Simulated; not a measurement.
According to the unnamed program at the PBE level (PAW), SiO2 in the trigonal phase (P3_121; Si on 3a, O on 6c) relaxes to a = 5.020 Å, c = 5.509 Å. Si has 4 nearest neighbours from 1.63 Å (tetrahedral); O has 2 nearest neighbours from 1.63 Å (bent). Against the elements it lies at -2.76 eV/atom, with no fitted shifts.

It is gapped at this level: 5.68 eV (indirect). The valence maximum lies at K and the conduction minimum at Γ.

The cell was relaxed with PBE under the symmetry of its start. The references are the lowest solids computed at this level, not always the standard phases (solids in place of the gases).

Potentials: the later of the program's two PAW sets.
